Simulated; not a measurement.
Starting cell, NbN (rock salt):

```xyz
4
Lattice="0.0000 4.4112 4.4112 2.2056 0.0000 2.2056 2.2056 2.2056 0.0000" Properties=species:S:1:pos:R:3 pbc="T T T"
N      0.0000     0.0000     0.0000
N      2.2056     2.2056     4.4112
Nb     2.2056     2.2056     2.2056
Nb     2.2056     4.4112     4.4112
```

A phonon eigenvector at L = (0.5, 0.0, 0.0) is frozen into this cell: atom i moves by Q times the vector below, so Q is the largest atomic displacement, in Å. The cell is held. (q is in reciprocal vectors of the primitive cell; the cell shown is doubled to hold the pattern.)

| atom | x | y | z |
|---|---|---|---|
| Nb3 | 0.577 | -0.577 | -0.577 |
| Nb4 | -0.577 | 0.577 | 0.577 |

Atoms not listed stay in place.

Calculation: r2SCAN (plane waves to 500 eV, PAW, scalar-relativistic). k mesh 9×18×18 (Γ-centred), Fermi-Dirac smearing 0.05 eV. E stands for the smeared free energy. With partly filled bands, energies and forces of such displacements shift with the k mesh and the smearing. NbN is run without spin polarisation. NbN was relaxed with its symmetry unable to fall. This is a high-temperature form of NbN. ΔE is measured from the undisplaced structure. The last digit holds for this mesh only.

```
Q (Å)   ΔE (meV/cell)
------  -------------
-0.180          278.0
-0.150          182.3
-0.120       withheld
-0.090           64.7
-0.060           27.4
-0.030            7.0
0.000             0.0
0.030             7.0
0.060            27.4
0.090            64.7
0.120        withheld
0.150           182.3
0.180           278.0
```

### Question
Fit an even polynomial form (powers 2, 4, 6) to the given rows and predict ΔE at Q = 0.120.

### Answer
Least squares on the 11 given rows: ΔE = (7998)·Q² + (-24430)·Q⁴ + (1307000)·Q⁶, in meV/cell with Q in Å; root-mean-square residual 0.61 meV/cell. At 0.120 the fit gives 114.0 meV/cell; the calculation gives 117.3 meV/cell, so the interpolation is off by -3.3 (-2.8 %). The quadratic term alone would give 115.2 meV/cell.

(A displaced cell: forces are minus the slopes of the energy, force constants its curvatures, and phonons follow from these.)
